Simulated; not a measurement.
**MgO: computed property card**

MgO:
```cif
data_Mg6O6
_chemical_formula_sum 'Mg6 O6'
_space_group_name_H-M_alt 'P 1'
_space_group_IT_number 1
_cell_length_a 5.59033
_cell_length_b 5.59033
_cell_length_c 5.59033
_cell_angle_alpha 90.000
_cell_angle_beta 90.000
_cell_angle_gamma 90.000
loop_
_space_group_symop_operation_xyz
  'x, y, z'
loop_
_atom_site_label
_atom_site_type_symbol
_atom_site_fract_x
_atom_site_fract_y
_atom_site_fract_z
_atom_site_occupancy
Mg1 Mg 0.25000 0.00000 0.50000 1
Mg2 Mg 0.75000 0.00000 0.50000 1
Mg3 Mg 0.50000 0.75000 0.00000 1
Mg4 Mg 0.50000 0.25000 0.00000 1
Mg5 Mg 0.00000 0.50000 0.75000 1
Mg6 Mg 0.00000 0.50000 0.25000 1
O1 O 0.25000 0.50000 0.00000 1
O2 O 0.75000 0.50000 0.00000 1
O3 O 0.00000 0.75000 0.50000 1
O4 O 0.00000 0.25000 0.50000 1
O5 O 0.50000 0.00000 0.75000 1
O6 O 0.50000 0.00000 0.25000 1
```

Space group Pm-3n (No. 223); conventional cell a = 5.590 Å, b = 5.590 Å, c = 5.590 Å, α = 90.00°, β = 90.00°, γ = 90.00°.

Method: PBEsol in a plane-wave PAW code. Structure relaxed to zero pressure with the same functional. Other levels are named where they apply.

Cell and energy:

```
Item                                                          Result
-----------------------------------------------------  -------------
Volume per atom                                             14.56 Å³
Density                                                   2.30 g/cm³
Formation energy from the elements (no fitted shifts)  -2.54 eV/atom
```

Electronic structure:

```
Quantity                                                                                                          Result
--------------------------------------------------------------  --------------------------------------------------------
Band gap                                                                                                2.84 eV (direct)
Valence-band maximum                                                                                                at Γ
Conduction-band minimum                                                                                             at Γ
Electron effective mass                                                                              0.40 mₑ (isotropic)
Weight of the conduction-edge state by species (Voronoi cells)                                           Mg 51 %, O 49 %
Hole effective mass, band 1 of 3 at the edge                                                        1.6 along [111] (mₑ)
Hole effective mass, band 2 of 3 at the edge                                       1.1 along [110], 1.6 along [111] (mₑ)
Hole effective mass, band 3 of 3 at the edge                    0.46 along [100], 0.78 along [110], 1.0 along [111] (mₑ)
Weight of the valence-edge state by species (Voronoi cells)                                               O 92 %, Mg 8 %
HSE06 gap on the PBEsol cell                                                                                     4.49 eV
```

Mechanics:

```
Quantity                                                                       Value
--------------------------------------------  --------------------------------------
Bulk modulus (Birch–Murnaghan fit)                                          96.8 GPa
Pressure derivative B′                                                           4.0
Elastic constants (relaxed ions, GPa)              C11 = 187, C12 = 51.8, C44 = 19.7
Mechanical stability                          stable (all eigenvalues of C positive)
Hill bulk and shear moduli                                         96.9 and 33.2 GPa
Young's modulus                                                             89.4 GPa
Poisson's ratio                                                                 0.35
Debye temperature from the elastic constants                                   521 K
```

Dielectric response:

```
Item                                                                   Result
--------------------------------------------------------  -------------------
Electronic dielectric constant ε∞ (DFPT)                                 2.66
Static dielectric constant ε0 (ions relaxed, cell fixed)                 4.66
Born charges (a third of the trace)                       Mg +1.69, O -1.69 e
```

Phonons:

```
Quantity                                                                  Result
--------------------------------------------------  ----------------------------
Highest zone-centre frequency (without LO–TO term)                      679 cm⁻¹
Zone-centre stability                                     no imaginary mode at Γ
Dynamical stability on the path                     stable (no imaginary branch)
Zero-point energy                                                  73.3 meV/atom
Vibrational entropy at 300 K                             15.8 J/(K·mol of atoms)
```

The first step of the workflow began from a Materials Project structure, measured or hypothetical; the Crystallography Open Database copy checked does not list it. It is not the phase usual at ambient conditions (space group No. 225). Symmetry was held in the PBEsol relaxation. The references are the lowest solids computed at this level, not always the standard phases (solids in place of the gases).

Potentials: the later of the program's two PAW sets.
